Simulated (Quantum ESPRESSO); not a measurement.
```xyz
10
Lattice="0.0000 4.2928 4.1653 4.2928 0.0000 4.1653 4.2928 4.2928 0.0000" Properties=species:S:1:pos:R:3 pbc="T T T"
Ba     6.4392     6.4392     6.2480
Ba     2.1464     2.1464     2.0827
Ca     0.0000     0.0000     0.0000
Mo     4.2928     4.2928     4.1653
O      4.2928     4.2928     6.0809
O      4.2928     4.2928     2.2497
O      6.2433     4.2928     4.1653
O      2.3423     4.2928     4.1653
O      4.2928     6.2433     4.1653
O      4.2928     2.3423     4.1653
```
The cell was made here from a computed Materials Project entry: strained by -2 % along the cube axis and by +1 % across it, atoms relaxed (PBE without dispersion, pw.x of a modified build of Quantum ESPRESSO, symmetry kept). The parent is Ba2CaMoO6 in Fm-3m; whether this form has been observed was not checked. Stability against distortions was not tested. The run has no spin polarisation.

A lattice sum over point charges, one formal value an element (Ba +2, Ca +2, Mo +6, O -2), with no Sternheimer factor, costs far less than a self-consistent run. Taken along the main axis of each site's self-consistent tensor, it gives:

| site | V along that axis, point charges (a.u.) |
|---|---|
| Ca (atom 3) | -0.011 |
| Mo (atom 4) | -0.010 |
| O1 (atoms 5, 6) | 0.225 |

Question: How do the values of PBE PAW (JTH datasets; density from pw.x of Quantum ESPRESSO, gradients reconstructed from it by a script) compare?

Answer: 
```json
[
 {"site": "Ca", "Vzz, PAW (a.u.)": "-0.237", "PAW over point charges": "21"},
 {"site": "Mo", "Vzz, PAW (a.u.)": "-0.547", "PAW over point charges": "56"},
 {"site": "O1", "Vzz, PAW (a.u.)": "-0.129", "PAW over point charges": "-0.6"}
]
```
Along that axis the sign differs on O1.  Cores are frozen. Against all-electron runs on small test molecules, this scheme's |Vzz| missed by +6 % on Mo, −2 to +6 % on O. Ca had no test against all-electron runs.
